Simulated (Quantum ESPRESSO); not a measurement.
# BaHCl (changed cell): field gradients at the nuclei

```xyz
6
Lattice="4.4657 0.0000 0.0000 0.0000 4.4657 0.0000 0.0000 0.0000 7.1231" Properties=species:S:1:pos:R:3 pbc="T T T"
Ba     0.0000     2.2329     5.6591
Ba     2.2329     0.0000     1.4640
H      2.2329     2.2329     0.0000
H      0.0000     0.0000     0.0000
Cl     2.2329     0.0000     4.6762
Cl     0.0000     2.2329     2.4470
```
The cell was made here from a computed Materials Project entry: strained by -2 % along the unique axis and by +1 % across it, atoms relaxed (PBE without dispersion, pw.x of a modified build of Quantum ESPRESSO, symmetry kept). The parent is BaHCl in P4/nmm; whether this form has been observed was not checked. Stability against distortions was not tested.

Convention: |Vzz| is the largest principal value, η_Q = (Vxx − Vyy)/Vzz, |C_Q| = |eQVzz/h|. Cores are frozen. Against all-electron runs on small test molecules, this scheme's |Vzz| missed by −3 to −9 % on Cl. Ba had no test against all-electron runs. Spin–orbit coupling is left out, a limit on Ba.

Quadrupole moments taken as inputs (sizes, barn, from the tables of PySCF and pymatgen): ¹³⁷Ba 0.245, ²H 0.00286, ³⁵Cl 0.0817.

Task: What do the calculations give at each independent site (field gradients by a PBE PAW density (pw.x of Quantum ESPRESSO, JTH datasets) with the all-electron reconstruction of Petrilli and co-workers, 30 Ha, k-mesh 5×5×3 through Γ)?

Result: 
| site | site symmetry | Vzz (a.u.) | η_Q | ∣C_Q∣ (MHz) |
|---|---|---|---|---|
| Ba (atoms 1, 2) | 4mm | 0.033 | 0.00 | 1.90 (¹³⁷Ba) |
| H (atoms 3, 4) | -4m2 | under 0.02 | – | under 0.013 (²H) |
| Cl (atoms 5, 6) | 4mm | -0.078 | 0.00 | 1.49 (³⁵Cl) |
